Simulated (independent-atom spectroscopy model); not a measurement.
Simulated: specular X-ray reflectivity by Parratt recursion with Névot-Croce roughness and Henke factors; no beam divergence or background; θ is the grazing angle of incidence, not 2θ. Photon energy 17479.3 eV (λ = 0.7093 Å).

Question: A film of GaAs lies on SiO₂ (density 2.2 g/cm³, roughness 0.54 nm). What thickness, density and surface roughness give this curve?

| θ (°) | log₁₀ R |
| --- | --- |
| 0.09 | -0.04 |
| 0.13 | -0.23 |
| 0.17 | -0.79 |
| 0.21 | -2.11 |
| 0.25 | -1.98 |
| 0.29 | -2.03 |
| 0.33 | -2.63 |
| 0.37 | -3.23 |
| 0.41 | -2.84 |
| 0.45 | -2.93 |
| 0.49 | -3.46 |
| 0.53 | -3.79 |
| 0.57 | -3.47 |
| 0.61 | -3.54 |
| 0.65 | -3.98 |
| 0.69 | -4.22 |
| 0.73 | -3.98 |
| 0.77 | -4.03 |
| 0.81 | -4.36 |
| 0.85 | -4.56 |
| 0.89 | -4.40 |
| 0.93 | -4.43 |
| 0.97 | -4.67 |
| 1.01 | -4.84 |
| 1.05 | -4.76 |
| 1.09 | -4.78 |
| 1.13 | -4.95 |
| 1.17 | -5.10 |
| 1.21 | -5.07 |
| 1.25 | -5.09 |
| 1.29 | -5.22 |
| 1.33 | -5.33 |
| 1.37 | -5.35 |
| 1.41 | -5.37 |
| 1.45 | -5.46 |
| 1.49 | -5.55 |
| 1.53 | -5.59 |
| 1.57 | -5.63 |
| 1.61 | -5.70 |
| 1.65 | -5.77 |
| 1.69 | -5.82 |
| 1.73 | -5.86 |
| 1.77 | -5.92 |
| 1.81 | -5.98 |
| 1.85 | -6.04 |
| 1.89 | -6.08 |
| 1.93 | -6.14 |
| 1.97 | -6.19 |
| 2.01 | -6.24 |
| 2.05 | -6.29 |

Answer: The curve was made with thickness 12.3 nm, density 5.02 g/cm³ and roughness 0.16 nm. In a fit the fringe spacing fixes the thickness, the fringe contrast, and the critical angle where the film's is the higher one, the density, and the decay at high angle the roughness. Three successive clear minima on this grid, from 0.85° to 1.17°, give λ/(2Δsin θ) ≈ 13 nm without a refraction correction.
